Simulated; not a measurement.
**Computed scan of one atom of the cell: InI (space group Cmcm)**

InI (space group Cmcm)

```
InI
1.0
    2.43901    -6.44160     0.00000
    2.43901     6.44160     0.00000
    0.00000     0.00000     4.81725
In I
2 2
Direct
  0.39661   0.60339   0.75000
  0.60339   0.39661   0.25000
  0.14677   0.85323   0.75000
  0.85323   0.14677   0.25000
```

In each cell atom 2 (In, nearest neighbour I at 3.219 Å; its periodic images, 4.8 Å or more away, move with it) moves by s·(1.000, 0.000, 0.000) (along Cartesian x), the rest being held.

The numbers are results of r2SCAN (plane waves to 500 eV, PAW, scalar-relativistic), not measurements. k mesh 6×6×6 (Γ-centred), Fermi-Dirac smearing 0.05 eV. Energies are smeared free energies. Stress and pressure are positive under compression. F∥ is the force on the atom along that direction. F⊥ is the part of the force across the line. InI was relaxed with its symmetry unable to fall. Spin-orbit coupling is left out, though I is heavy. ΔE is measured from the undisplaced structure.

```
s (Å)   ΔE (eV/cell)  |F⊥| (eV/Å)  P (GPa)  F∥ (eV/Å)
------  ------------  -----------  -------  ---------
-0.320        0.0185        0.049     0.23      0.149
-0.256        0.0106        0.031     0.15      0.100
-0.192        0.0054        0.017     0.08      0.064
-0.128        0.0022        0.007     0.04      0.037
-0.064        0.0005        0.001     0.01      0.017
0.000         0.0000        0.001     0.00      0.000
0.064         0.0005        0.001     0.01     -0.017
0.128         0.0022        0.007     0.04     -0.037
0.192         0.0054        0.017     0.08     -0.064
0.256         0.0106        0.031     0.15     -0.100
0.320         0.0185        0.049     0.23     -0.149
```

Derived quantities:

Energy at s = 0.320 Å: 18.5 meV/cell
Force along the line at s = -0.320 Å: 0.149 eV/Å
Symmetry of the curve: even: the same for both signs
Shape of the curve: a single well with its minimum at or next to zero displacement
Force constant k = d²E/ds² at s = 0 (finite differences): 0.25 eV/Å²

(For displaced atoms, the force is minus the slope of the energy, and its curvature is a force constant, which sets phonon frequencies.)
